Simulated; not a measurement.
Values for one crystal, relaxed and computed with plane-wave PAW PBE; other levels are named.

- Volume per atom = 12.27 Å³
- Electronic character = metallic (no gap)
- Density of states at the Fermi level = 0.36 states/eV per atom (mean over ±0.08 eV)
- Formation energy from the elements (no fitted shifts) = -60 kJ/mol of atoms

Question: Which of these materials gives this?
A) AlN, CsCl type
B) MgTi3N3O, P4/mmm (Pearson symbol tP8)
C) AlP, CsCl type
D) TiAlB, Cmcm (Al on 4c, B on 4c, Ti on 4c)

Answer: D, TiAlB, Cmcm (Al on 4c, B on 4c, Ti on 4c)

The start of the workflow was typed in or built on a structure type; neither database checked (COD, Materials Project) lists it. Its standing as an ambient phase is unchecked. The cell was relaxed with PBE under the symmetry of its start; its stability against distortions is not shown here. No spin polarisation was allowed. The references are the lowest solids computed at this level, not always the standard phases.

Potentials: the earlier of the program's two PAW sets.
